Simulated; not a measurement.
Cd2TeSe in space group P-4m2 (No. 115; Cd on 2g, Te on 1d, Se on 1b) at seven volumes, the unnamed program at the LDA level (PAW), shape and atoms relaxed at each. One row is withheld.

```json
[
 {"V (Å³/atom)": "27.229", "P (GPa)": "6.06", "gap on the k-mesh (eV)": "0.51"},
 {"V (Å³/atom)": "28.127", "P (GPa)": "3.68", "gap on the k-mesh (eV)": "0.46"},
 {"V (Å³/atom)": "29.025", "P (GPa)": "1.68", "gap on the k-mesh (eV)": "0.40"},
 {"V (Å³/atom)": "29.922", "P (GPa)": "0.00", "gap on the k-mesh (eV)": "0.34"},
 {"V (Å³/atom)": "30.820", "P (GPa)": "-1.42", "gap on the k-mesh (eV)": "0.28"},
 {"V (Å³/atom)": "31.718", "P (GPa)": "?", "gap on the k-mesh (eV)": "?"},
 {"V (Å³/atom)": "32.615", "P (GPa)": "-3.61", "gap on the k-mesh (eV)": "0.17"}
]
```

Problem. Fit the shown pressures and predict the withheld one.

Solution. P = (3/2)B₀(x^(7/2) − x^(5/2))[1 + (3/4)(B′ − 4)(x − 1)] with x = (V₀/V)^(2/3). Least squares on the six rows gives V₀ = 29.921 Å³/atom, B₀ = 51.4 GPa, B′ = 4.74. At V = 31.718, x = 0.9619 and P = -2.61 GPa. The run itself gave -2.61 GPa.

Problem. Do the same for the gap.

Solution. A parabola in y = ln(V/V₀) gives E_g = 0.34 + (-1.9)y + (-1)y² eV; at y = 0.0583 that is 0.23 eV. The run gave 0.22 eV.

The workflow started from a Materials Project entry (that database holds measured and hypothetical structures alike); the Crystallography Open Database copy checked does not list it. Whether it is the stable phase at ambient conditions was not checked. The cell was relaxed with LDA under the symmetry of its start; of distortions, only those at the zone centre were tested. Spin–orbit coupling is left out wherever it is not named.

Potentials: the later of the program's two PAW sets.
